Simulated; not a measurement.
NbHO₃: computed property card

NbHO₃:
```
NbHO3
1.0
    3.81653     0.00000     0.00000
    0.00000     4.10136     0.00000
    0.00000     0.00000     4.06639
Nb O H
1 3 1
Direct
  0.50000   0.50000   0.43537
  0.50000   0.00000   0.53978
  0.00000   0.50000   0.50407
  0.50000   0.50000   0.99880
  0.50000   0.00000   0.77853
```

Space group Pmm2 (No. 25); conventional cell a = 3.8165 Å, b = 4.1014 Å, c = 4.0664 Å, α = β = γ = 90.00°.

Method: plane-wave PAW r²SCAN. The cell and atoms are relaxed at this level. Other levels are named where they apply.

### Cell and energy

Volume per atom: 12.73 Å³
Density: 3.70 g/cm³
Formation energy from the elements (no fitted shifts): -2.21 eV/atom

### Electronic structure

* **Band gap**: 2.14 eV (indirect)
* **Valence-band maximum**: at R (k = 0.500, 0.500, 0.500 in fractions of the reciprocal vectors)
* **Conduction-band minimum**: at Γ
* **Smallest direct gap on the standard path**: 3.02 eV
* **Electron effective mass**: 0.26, 0.55, 21 mₑ (principal values)
* **HSE06 gap on the r²SCAN cell**: 3.13 eV
* **Gap with spin–orbit coupling**: 2.14 eV

### Magnetism

- Magnetic order = non-magnetic (starting moments vanished)

### Mechanics

* **Bulk modulus (Birch–Murnaghan fit)**: 101 GPa
* **Pressure derivative B′**: 9.0

### Charges

Bader charges: Nb +2.88, O -1.23 to -1.11, H +0.61 e

The start of the workflow was typed in or built on a structure type; neither database checked (COD, Materials Project) lists it. Its standing as an ambient phase is unchecked. The cell was relaxed with r²SCAN under the symmetry of its start; whether a distortion lowers the energy is not shown. The workflow began spin-polarised and lost its moments. The cell computed holds one magnetic atom, so no antiferromagnetic order was within reach. The references are the lowest solids computed at this level, not always the standard phases (solids in place of the gases). Spin–orbit coupling is left out wherever it is not named.

Potentials: the earlier of the program's two PAW sets. The files were generated under PBE; for other functionals the program regenerates the frozen cores, and for LDA and PBEsol the local potential too.
